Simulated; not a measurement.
Input:

Input:
```yaml
crystal:
  lattice:
    - [0.0, 1.805, 1.805]
    - [1.805, 0.0, 1.805]
    - [1.805, 1.805, 0.0]
  atoms:
    - { symbol: Cu, position: [0.0, 0.0, 0.0] }
kpoints:
  mp_grid: { grid: [16, 16, 16] }
hamiltonian:
  xc: r2scan
  pseudopotentials: { paw: { folder: ./paw }, kind: paw }
scf:
  occupations: { method: gaussian, width: 0.1 }
relax:
  f_tol: 0.02
  max_steps: 150
  cell: {}
output: { eigenvalues: true }
```

Output (shortened):

```
Pseudopotential: Cu, paw, valence charge 19
Functional definition: r2SCAN
Crystal: 1 atoms, lattice volume = 11.761 Å³
Basis set: ecut = 500 eV, 307 PW (Γ), exchange–correlation on 80×80×80 points (64 copies of the dense FFT grid, shifted against one another)
Bands: 14, of which v1, the nominal top of the filled ones, is band 10 counted from 1 (9 counted from 0)
Symmetry: 48 space group operations
Space group: Fm-3m (ITA 225), of the structure as read, at distance tolerance 2.3e-5 Å
k-points: 145 of 4096
SCF iter   1: F=—  HF=-6631.735449 eV  |F-HF|=—  |Δ(HF+E_count)|=         —  Δρ=2.04e-1  dr2=2.98e0  dr2_τ=2.97e-3  ethr=3.10e-3  ⟨swp⟩=5.2  Hψ=10161  notcnv=0
preconditioner: auto → none
SCF iter   2: F=—  HF=-6632.044816 eV  |F-HF|=—  |Δ(HF+E_count)|=   3.09e-1  Δρ=2.02e-1  dr2=2.36e0  dr2_τ=3.79e-2  ethr=3.10e-3  ⟨swp⟩=2.7  Hψ=5344  notcnv=0  defer=54
SCF iter   3: F=—  HF=-6631.251001 eV  |F-HF|=—  |Δ(HF+E_count)|=   7.94e-1  Δρ=2.10e-2  dr2=4.36e-2  dr2_τ=1.04e-3  ethr=3.10e-3  ⟨swp⟩=2.7  Hψ=5027  notcnv=0  defer=60
SCF iter   4: F=—  HF=-6631.249309 eV  |F-HF|=—  |Δ(HF+E_count)|=   1.69e-3  Δρ=4.52e-3  dr2=2.08e-3  dr2_τ=2.52e-5  ethr=2.29e-4  ⟨swp⟩=2.8  Hψ=3766  notcnv=0  defer=59
SCF iter   5: F=—  HF=-6631.250487 eV  |F-HF|=—  |Δ(HF+E_count)|=   1.18e-3  Δρ=5.09e-3  dr2=1.72e-3  dr2_τ=4.46e-6  ethr=1.09e-5  ⟨swp⟩=2.0  Hψ=2881  notcnv=0  defer=59
SCF iter   6: F=—  HF=-6631.250225 eV  |F-HF|=—  |Δ(HF+E_count)|=   2.62e-4  Δρ=1.94e-3  dr2=2.46e-4  dr2_τ=1.49e-6  ethr=9.06e-6  ⟨swp⟩=1.0  Hψ=1971  notcnv=0  defer=59
SCF iter   7: F=—  HF=-6631.250194 eV  |F-HF|=—  |Δ(HF+E_count)|=   3.15e-5  Δρ=4.84e-4  dr2=1.56e-5  dr2_τ=1.05e-7  ethr=1.29e-6  ⟨swp⟩=1.1  Hψ=2013  notcnv=0  defer=59
SCF iter   8: F=—  HF=-6631.250192 eV  |F-HF|=—  |Δ(HF+E_count)|=   1.87e-6  Δρ=6.70e-5  dr2=3.08e-7  dr2_τ=1.74e-9  ethr=8.22e-8  ⟨swp⟩=1.9  Hψ=2531  notcnv=0  defer=59
SCF iter   9: F=-6631.250192 eV  HF=-6631.250192 eV  |F-HF|=1.83e-9  |Δ(HF+E_count)|=   3.78e-8  Δρ=6.48e-6  dr2=3.03e-9  dr2_τ=3.55e-11  ethr=5.26e-10  ⟨swp⟩=6.2  Hψ=7433  notcnv=0
SCF 1 converged in 9 iterations: F = -6631.250192 eV  dr2 = 3.03e-9
relax step   1: F+E_penalty+E_count = -6631.25019173 eV  Δ(F+E_penalty+E_count) = +0.000e0 eV  max|allowed force component| = 0.000e0 eV/Å  Δτ_max = 0.0000 Å  P = -3.859 GPa  Ω = 11.761 Å³  (9 SCF iters, dr2 threshold 1.00e-7 eV, accepted)
Crystal: 1 atoms, lattice volume = 11.609 Å³
Basis set: ecut = 500 eV, 283 PW (Γ), exchange–correlation on 80×80×80 points (64 copies of the dense FFT grid, shifted against one another)
iter 1 solved again at ethr=1.40e-5 eV; its pass at ethr=3.10e-3 eV (dr2=2.67e-3 eV) is discarded
SCF iter   1: F=—  HF=-6631.250781 eV  |F-HF|=—  |Δ(HF+E_count)|=         —  Δρ=6.10e-3  dr2=2.60e-3  dr2_τ=1.51e-3  ethr=1.40e-5  ⟨swp⟩=1.0  Hψ=11429  notcnv=0
preconditioner: auto → none
SCF iter   2: F=—  HF=-6631.254155 eV  |F-HF|=—  |Δ(HF+E_count)|=   3.37e-3  Δρ=8.59e-3  dr2=4.37e-3  dr2_τ=3.50e-5  ethr=1.37e-5  ⟨swp⟩=2.7  Hψ=3296  notcnv=0
SCF iter   3: F=—  HF=-6631.253117 eV  |F-HF|=—  |Δ(HF+E_count)|=   1.04e-3  Δρ=2.77e-3  dr2=4.10e-4  dr2_τ=1.33e-6  ethr=1.37e-5  ⟨swp⟩=2.3  Hψ=2917  notcnv=0
SCF iter   4: F=—  HF=-6631.253026 eV  |F-HF|=—  |Δ(HF+E_count)|=   9.16e-5  Δρ=3.56e-4  dr2=3.97e-6  dr2_τ=8.98e-8  ethr=2.16e-6  ⟨swp⟩=2.1  Hψ=2824  notcnv=0
SCF iter   5: F=—  HF=-6631.253030 eV  |F-HF|=—  |Δ(HF+E_count)|=   4.59e-6  Δρ=4.14e-4  dr2=9.32e-6  dr2_τ=1.54e-8  ethr=2.09e-8  ⟨swp⟩=2.0  Hψ=2860  notcnv=0
SCF iter   6: F=—  HF=-6631.253030 eV  |F-HF|=—  |Δ(HF+E_count)|=   4.65e-7  Δρ=1.58e-4  dr2=1.56e-6  dr2_τ=2.74e-9  ethr=2.09e-8  ⟨swp⟩=2.0  Hψ=2836  notcnv=0
SCF iter   7: F=-6631.253030 eV  HF=-6631.253030 eV  |F-HF|=1.59e-8  |Δ(HF+E_count)|=   2.84e-7  Δρ=1.82e-5  dr2=2.16e-8  dr2_τ=4.19e-11  ethr=5.26e-10  ⟨swp⟩=3.0  Hψ=7119  notcnv=0
SCF 2 converged in 7 iterations: F = -6631.253030 eV  dr2 = 2.16e-8
relax step   2: F+E_penalty+E_count = -6631.25302956 eV  Δ(F+E_penalty+E_count) = -2.838e-3 eV  max|allowed force component| = 0.000e0 eV/Å  Δτ_max = 0.0000 Å  P = -1.915 GPa  Ω = 11.609 Å³  energy of the carried Pulay correction = +7.656e-5 eV  (7 SCF iters, …
Crystal: 1 atoms, lattice volume = 11.463 Å³
iter 1 solved again at ethr=1.29e-5 eV; its pass at ethr=3.10e-3 eV (dr2=2.45e-3 eV) is discarded
SCF iter   1: F=—  HF=-6631.251811 eV  |F-HF|=—  |Δ(HF+E_count)|=         —  Δρ=5.90e-3  dr2=2.39e-3  dr2_τ=1.44e-3  ethr=1.29e-5  ⟨swp⟩=1.0  Hψ=11417  notcnv=0
preconditioner: auto → none
SCF iter   2: F=—  HF=-6631.254968 eV  |F-HF|=—  |Δ(HF+E_count)|=   3.16e-3  Δρ=8.22e-3  dr2=3.94e-3  dr2_τ=3.22e-5  ethr=1.26e-5  ⟨swp⟩=2.6  Hψ=3265  notcnv=0
SCF iter   3: F=—  HF=-6631.254024 eV  |F-HF|=—  |Δ(HF+E_count)|=   9.44e-4  Δρ=2.61e-3  dr2=3.54e-4  dr2_τ=1.09e-6  ethr=1.26e-5  ⟨swp⟩=2.4  Hψ=2887  notcnv=0
SCF iter   4: F=—  HF=-6631.253943 eV  |F-HF|=—  |Δ(HF+E_count)|=   8.17e-5  Δρ=3.46e-4  dr2=3.63e-6  dr2_τ=8.95e-8  ethr=1.86e-6  ⟨swp⟩=2.1  Hψ=2863  notcnv=0
SCF iter   5: F=—  HF=-6631.253945 eV  |F-HF|=—  |Δ(HF+E_count)|=   2.81e-6  Δρ=4.19e-4  dr2=9.46e-6  dr2_τ=1.40e-8  ethr=1.91e-8  ⟨swp⟩=2.0  Hψ=2852  notcnv=0
SCF iter   6: F=—  HF=-6631.253945 eV  |F-HF|=—  |Δ(HF+E_count)|=   6.70e-7  Δρ=1.50e-4  dr2=1.39e-6  dr2_τ=2.54e-9  ethr=1.91e-8  ⟨swp⟩=2.1  Hψ=2856  notcnv=0
SCF iter   7: F=-6631.253945 eV  HF=-6631.253945 eV  |F-HF|=1.04e-8  |Δ(HF+E_count)|=   2.55e-7  Δρ=1.51e-5  dr2=1.47e-8  dr2_τ=3.63e-11  ethr=5.26e-10  ⟨swp⟩=3.0  Hψ=7111  notcnv=0
SCF 3 converged in 7 iterations: F = -6631.253945 eV  dr2 = 1.47e-8
relax step   3: F+E_penalty+E_count = -6631.25394454 eV  Δ(F+E_penalty+E_count) = -9.150e-4 eV  max|allowed force component| = 0.000e0 eV/Å  Δτ_max = 0.0000 Å  P = +0.101 GPa  Ω = 11.463 Å³  energy of the carried Pulay correction = +1.510e-4 eV  (7 SCF iters, …
Crystal: 1 atoms, lattice volume = 11.470 Å³
iter 1 solved again at ethr=3.69e-8 eV; its pass at ethr=3.10e-3 eV (dr2=7.00e-6 eV) is discarded
SCF iter   1: F=—  HF=-6631.253938 eV  |F-HF|=—  |Δ(HF+E_count)|=         —  Δρ=3.15e-4  dr2=6.80e-6  dr2_τ=3.63e-6  ethr=3.69e-8  ⟨swp⟩=1.0  Hψ=11409  notcnv=0
preconditioner: auto → none
SCF iter   2: F=—  HF=-6631.253946 eV  |F-HF|=—  |Δ(HF+E_count)|=   7.98e-6  Δρ=4.35e-4  dr2=1.11e-5  dr2_τ=9.34e-8  ethr=3.58e-8  ⟨swp⟩=2.6  Hψ=3269  notcnv=0
SCF iter   3: F=—  HF=-6631.253943 eV  |F-HF|=—  |Δ(HF+E_count)|=   2.90e-6  Δρ=4.36e-5  dr2=6.86e-8  dr2_τ=1.02e-9  ethr=3.58e-8  ⟨swp⟩=2.0  Hψ=2729  notcnv=0
SCF iter   4: F=-6631.253943 eV  HF=-6631.253943 eV  |F-HF|=1.44e-8  |Δ(HF+E_count)|=   1.85e-9  Δρ=1.21e-5  dr2=3.92e-9  dr2_τ=2.74e-10  ethr=1.35e-10  ⟨swp⟩=4.1  Hψ=6136  notcnv=0
SCF 4 converged in 4 iterations: F = -6631.253943 eV  dr2 = 3.92e-9
relax step   4: F+E_penalty+E_count = -6631.25394305 eV  Δ(F+E_penalty+E_count) = +1.496e-6 eV  max|allowed force component| = 0.000e0 eV/Å  Δτ_max = 0.0000 Å  P = -0.003 GPa  Ω = 11.470 Å³  energy of the carried Pulay correction = +1.473e-4 eV  (4 SCF iters, …
Crystal: 1 atoms, lattice volume = 11.470 Å³
iter 1 solved again at ethr=9.98e-10 eV; its pass at ethr=3.10e-3 eV (dr2=1.90e-7 eV) is discarded
SCF iter   1: F=—  HF=-6631.253812 eV  |F-HF|=—  |Δ(HF+E_count)|=         —  Δρ=7.87e-5  dr2=2.06e-7  dr2_τ=3.17e-7  ethr=9.98e-10  ⟨swp⟩=3.3  Hψ=16752  notcnv=0
preconditioner: auto → none
SCF iter   2: F=—  HF=-6631.253812 eV  |F-HF|=—  |Δ(HF+E_count)|=   2.05e-7  Δρ=1.08e-4  dr2=5.88e-7  dr2_τ=9.26e-9  ethr=9.98e-10  ⟨swp⟩=2.0  Hψ=3272  notcnv=0
SCF iter   3: F=—  HF=-6631.253812 eV  |F-HF|=—  |Δ(HF+E_count)|=   7.31e-7  Δρ=2.02e-4  dr2=2.53e-6  dr2_τ=2.78e-8  ethr=9.98e-10  ⟨swp⟩=2.0  Hψ=3419  notcnv=0  recentre
SCF iter   4: F=—  HF=-6631.253812 eV  |F-HF|=—  |Δ(HF+E_count)|=   7.25e-7  Δρ=3.01e-6  dr2=3.82e-10  dr2_τ=2.93e-11  ethr=9.98e-10  ⟨swp⟩=2.0  Hψ=3417  notcnv=0
SCF iter   5: F=—  HF=-6631.253812 eV  |F-HF|=—  |Δ(HF+E_count)|=  2.18e-10  Δρ=4.51e-7  dr2=6.19e-12  dr2_τ=2.05e-12  ethr=1.00e-12  ⟨swp⟩=3.6  Hψ=9022  notcnv=0
SCF iter   6: F=-6631.253812 eV  HF=-6631.253812 eV  |F-HF|=9.09e-13  |Δ(HF+E_count)|=  2.55e-11  Δρ=7.32e-8  dr2=2.80e-13  dr2_τ=1.37e-14  ethr=1.00e-12  ⟨swp⟩=4.6  Hψ=6980  notcnv=0
SCF 5 converged in 6 iterations: F = -6631.253812 eV  dr2 = 2.80e-13
relax step   5: F+E_penalty+E_count = -6631.25381177 eV  Δ(F+E_penalty+E_count) = +1.313e-4 eV  max|allowed force component| = 0.000e0 eV/Å  Δτ_max = 0.0000 Å  P = -0.019 GPa  Ω = 11.470 Å³  stress off target by 1.91e-2 GPa  SCF on the basis re-selected at …
basis re-selected at this cell: Δ(F+E_penalty+E_count) = +1.313e-4 eV, ΔP = -0.016 GPa vs the last step
SCF converged after 6 iterations
Free energy (F): -6631.253812 eV
Harris-Foulkes:  -6631.253812 eV  (|F-HF|=9.09e-13)
Internal energy: -6631.252293 eV  (E = F + TS)
E sigma→0 (E₀):  -6631.253052 eV
Entropy (-TS):   -0.001519 eV (-1.519 meV/atom)
Fermi energy:    16.735513 eV
--- Per-component energies (eV) ---
  E_band       = -383.817063
  E_kinetic    = 261.017527
  E_local      = -4462.587049  (includes V_loc(G=0)·N_el)
  E_nonlocal   = 898.135043
  E_hartree    = 1896.140786
  E_xc         = -62.714686
  E_vxc        = -91.460737  (∫ρ·V_xc dr)
  E_paw        = -1832.178787  (= ΣΔE_a)
  E_vpaw       = -787.083852  (= ΣTr[D̂ρ^β])
  E_aug_tail   = 0.000423  (compensation charges beyond the density's cutoff)
  E_vtau       = 5.880053  (kinetic-family band-sum trace: ∫τ·v_τ [+ j·A + Jᵃ·Aᵃ] dr)
  E_ewald      = -3328.764443
  E_core_change = -0.301107  (= ΣΔE_core)
  E_smearing   = -0.001519  (= −TS)
  E_closure    =  0.000000  (closes the sum)
  Σ components = -6631.253812   (vs F -6631.253812, Δ=0.00e0)
  [band-id]    e_kinetic+e_local+e_nonlocal+2·e_hartree+e_vxc+e_vpaw+e_augmentation_tail+e_vtau = -383.817021   (vs E_band -383.817063, Δ=4.23e-5)
--- Forces (eV/Å), atoms counted from 1 ---
  atom   1  Cu     0.00000000     0.00000000     0.00000000
  max |Σ_I F_I| component: 0.0 eV/Å
--- Stress (GPa, compression-positive) ---
       -0.019087       0.000000       0.000000
        0.000000      -0.019087       0.000000
        0.000000       0.000000      -0.019087
  P = ⅓ Tr σ = -0.0191 GPa (-0.191 kbar)
--- Band table (eV; the first three rows and the last of 145) ---
  k-point 0: bands = ["-99.7388", "-55.4925", "-55.4925", "-55.4925", "6.8064", "13.5660", "13.5660", "13.5660", "14.4272", "14.4272", "40.4004", "43.5301", "43.5301", "43.5301"]
  k-point 1: bands = ["-99.7381", "-55.4972", "-55.4932", "-55.4932", "6.9577", "13.5326", "13.5949", "13.5949", "14.4157", "14.4157", "39.5718", "41.8418", "43.0415", "43.0415"]
  k-point 2: bands = ["-99.7362", "-55.5106", "-55.4952", "-55.4952", "7.4048", "13.4442", "13.6660", "13.6660", "14.3961", "14.3961", "36.6286", "41.1810", "42.2299", "42.2299"]
  k-point 144: bands = ["-99.7149", "-55.5748", "-55.5748", "-55.5402", "12.3149", "12.9941", "12.9941", "14.3818", "15.2147", "23.3311", "23.3311", "25.4886", "26.3826", "46.5294"]
--- Relaxed structure (4 steps of the walk, 4 accepted, 1 SCFs on fresh bases) ---
  F+E_penalty+E_count = -6631.25381177 eV   max|allowed force component| = 0.000e0 eV/Å   (the final SCF, on the basis selected at the relaxed cell)
  cell:  # Å, volume = 11.4698 Å³
    - [0.0, 1.7899554498911945, 1.7899554498911945]
    - [1.7899554498911945, 0.0, 1.7899554498911945]
    - [1.7899554498911945, 1.7899554498911945, 0.0]
  atoms:
    - { symbol: Cu, position: [0.0, 0.0, 0.0] }
```

Cost: very roughly 14 core-seconds on shared cores.

The r²SCAN relaxation kept the symmetry of its start. No spin polarisation was allowed.

Potentials: the earlier of the program's two PAW sets. The files were generated under PBE; for other functionals the program regenerates the frozen cores, and for LDA and PBEsol the local potential too.

The program is a plane-wave DFT code.
